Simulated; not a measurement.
Ti3GeC2 (space group P6_3/mmc)

```
Ti3GeC2
1.0
    3.04180     0.00000     0.00000
   -1.52090     2.63427     0.00000
    0.00000     0.00000    17.53369
Ti Ge C
6 2 4
Direct
  0.66667   0.33333   0.86698
  0.33333   0.66667   0.13302
  0.33333   0.66667   0.36698
  0.66667   0.33333   0.63302
  0.00000   0.00000   0.00000
  0.00000   0.00000   0.50000
  0.00000   0.00000   0.75000
  0.00000   0.00000   0.25000
  0.66667   0.33333   0.42826
  0.33333   0.66667   0.57174
  0.33333   0.66667   0.92826
  0.66667   0.33333   0.07174
```

The slice is a (0001) plane (indices of the conventional cell) through the point (0.667, 0.333, 0.867) (fractional), spanned by u = [110] and v = [1 -1 0] in vectors of this cell: u (3.04 Å) and v (5.27 Å, at 90° to u). It covers one period; positions are fractions (u, v).

Computed with LDA (plane waves to 420 eV, PAW, scalar-relativistic). k mesh 14×14×3. Inside the PAW spheres the values are not all-electron values, and peaks at nuclei hang on which shells count as valence. This structure of Ti3GeC2 comes from the Materials Project and wasn't matched to a measured cell, so whether it has been observed is unchecked. Ti3GeC2 is run without spin polarisation. Ti3GeC2 was relaxed with its symmetry unable to fall.

Three fields on this plane, each scaled to ten steps between its own extremes (0 low, 9 high; the total valence density on a logarithmic scale, the potential cut 8 eV below its top; x marks points blanked near nuclei; v = 0 in the bottom row):

Map A
```
|xxxxxx0578750xxxxx|
|xxxxx015888510xxxx|
|xxxxx036898630xxxx|
|xxxx01579997510xxx|
|xxx0147899987410xx|
|000357899999875300|
|445678899999887654|
|777888877777888877|
|888887654445678888|
|998875300000357889|
|9987510xxxxx015789|
|987510xxxxxxx01578|
|98630xxxxxxxxx0368|
|88610xxxxxxxxx0168|
|8750xxxxxxxxxxx057|
|8750xxxxxxxxxxx057|
|8750xxxxxxxxxxx057|
|88510xxxxxxxxx0158|
|98630xxxxxxxxx0368|
|997510xxxxxxx01579|
|9987410xxxxx014789|
|999875300000357899|
|999887654445678899|
|777888877777888877|
|445678888888887654|
|000357889998875300|
|xxx0157899987510xx|
|xxxx01578987510xxx|
|xxxxx036898630xxxx|
|xxxxx016888610xxxx|
|xxxxxx0578750xxxxx|
|xxxxxx0578750xxxxx|
```

Map B
```
|xxxxxx0012100xxxxx|
|xxxxx200121002xxxx|
|xxxxx000121000xxxx|
|xxxx10002220001xxx|
|xxx1000122210001xx|
|100001122222110000|
|222222222122222222|
|555543210001234555|
|887642100000124678|
|998631000000013689|
|9985201xxxxx102589|
|986311xxxxxxx11368|
|87411xxxxxxxxx1147|
|75211xxxxxxxxx1125|
|5410xxxxxxxxxxx014|
|3200xxxxxxxxxxx002|
|2100xxxxxxxxxxx001|
|21002xxxxxxxxx2001|
|21000xxxxxxxxx0001|
|220001xxxxxxx10002|
|2210001xxxxx100012|
|222110000100001122|
|122222222222222222|
|001234555555543210|
|000124678887642100|
|000013689998631000|
|xxx1025899985201xx|
|xxxx11368986311xxx|
|xxxxx114787411xxxx|
|xxxxx112575211xxxx|
|xxxxxx0145410xxxxx|
|xxxxxx0023200xxxxx|
```

Map C
```
|xxxxxx5321235xxxxx|
|xxxxx942111249xxxx|
|xxxxx631000136xxxx|
|xxxx74100000147xxx|
|xxx7421000001247xx|
|776431100000113467|
|655432100000123455|
|555432110001123455|
|655433222222233455|
|665544455655444556|
|6655567xxxxx765556|
|665568xxxxxxx86556|
|55568xxxxxxxxx8655|
|44569xxxxxxxxx9654|
|3446xxxxxxxxxxx644|
|2336xxxxxxxxxxx633|
|1235xxxxxxxxxxx532|
|11249xxxxxxxxx9421|
|00136xxxxxxxxx6310|
|000147xxxxxxx74100|
|0001247xxxxx742100|
|000113467776431100|
|000123455655432100|
|001123455555432110|
|222233455655433222|
|655444556665544455|
|xxx7655566655567xx|
|xxxx86556665568xxx|
|xxxxx865555568xxxx|
|xxxxx965444569xxxx|
|xxxxxx6443446xxxxx|
|xxxxxx6332336xxxxx|
```

Task: Assign the maps to these fields: electron localisation function (ELF); valence electron density; electrostatic potential energy of an electron, from the cell's mean.

Result: A is the electrostatic potential energy of an electron, from the cell's mean; B is the electron localisation function (ELF); C is the valence electron density.
